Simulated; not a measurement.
K3AuO:
```
CELL_PARAMETERS angstrom
      5.22439     0.00000     0.00000
      0.00000     5.22439     0.00000
      0.00000     0.00000     5.22439
ATOMIC_POSITIONS crystal
  K  0.00000 0.50000 0.50000
  K  0.50000 0.00000 0.50000
  K  0.50000 0.50000 0.00000
  Au 0.00000 0.00000 0.00000
  O  0.50000 0.50000 0.50000
```

Relaxed with r²SCAN. Special points in fractions of this cell's reciprocal vectors: Γ (0.000, 0.000, 0.000); X (0.000, 0.500, 0.000); M (0.500, 0.500, 0.000); R (0.500, 0.500, 0.500).

List the band energies nearest the valence-band maximum at these points for the unnamed program at the r²SCAN level (PAW).

In eV from the valence-band maximum; about four levels below and three above (degenerate sets whole), none deeper than 8.9 eV; points with the same levels are listed once.

```json
[
 {"k": "Γ", "below": "-3.34 -3.34 -3.34 0.00 0.00 0.00", "above": "3.95 3.95 3.95"},
 {"k": "X", "below": "-2.84 -0.59 -0.06 -0.06", "above": "0.72 3.24 3.24"},
 {"k": "M", "below": "-2.54 -0.87 -0.87 -0.15", "above": "1.62 1.62 3.10"},
 {"k": "R", "below": "-2.56 -0.87 -0.87 -0.87", "above": "2.28 2.28 2.28"}
]
```

Space group Pm-3m (anti-perovskite). The workflow started from a Materials Project entry (that database holds measured and hypothetical structures alike); the Crystallography Open Database files this formula in space group No. 221, but the cells were not matched. Its standing as an ambient phase is unchecked. Symmetry was held in the r²SCAN relaxation; its stability against distortions is not shown here. Scalar-relativistic: spin–orbit coupling is off unless named, which matters more the heavier the elements.

Potentials: the later of the program's two PAW sets.
